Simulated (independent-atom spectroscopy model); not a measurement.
Model calculation of the specular X-ray reflectivity by Parratt recursion with Névot-Croce roughness and Henke factors; no beam divergence or background; θ is the grazing angle of incidence, not 2θ. Photon energy 6930.3 eV (λ = 1.7890 Å).

Question: A film of CeO₂ lies on InP (density 4.81 g/cm³, roughness 0.66 nm). What thickness, density and surface roughness give this curve?

```
θ (°)  log₁₀ R
  0.1    -0.04
 0.15    -0.07
  0.2    -0.10
 0.25    -0.14
  0.3    -0.20
 0.35    -0.32
  0.4    -0.64
 0.45    -1.11
  0.5    -1.32
 0.55    -1.69
  0.6    -1.93
 0.65    -1.99
  0.7    -2.25
 0.75    -2.56
  0.8    -2.56
 0.85    -2.64
  0.9    -2.96
 0.95    -3.17
    1    -3.10
 1.05    -3.21
  1.1    -3.55
 1.15    -3.70
  1.2    -3.60
 1.25    -3.72
  1.3    -4.08
 1.35    -4.23
  1.4    -4.09
 1.45    -4.20
  1.5    -4.58
 1.55    -4.76
  1.6    -4.59
 1.65    -4.66
  1.7    -5.06
 1.75    -5.31
  1.8    -5.09
 1.85    -5.13
  1.9    -5.53
 1.95    -5.89
    2    -5.62
 2.05    -5.61
```

Answer: The curve was made with thickness 24.4 nm, density 6.42 g/cm³ and roughness 0.81 nm. In a fit the fringe spacing fixes the thickness, the fringe contrast, and the critical angle where the film's is the higher one, the density, and the decay at high angle the roughness. Three successive clear minima on this grid, from 1.55° to 1.95°, give λ/(2Δsin θ) ≈ 26 nm without a refraction correction.
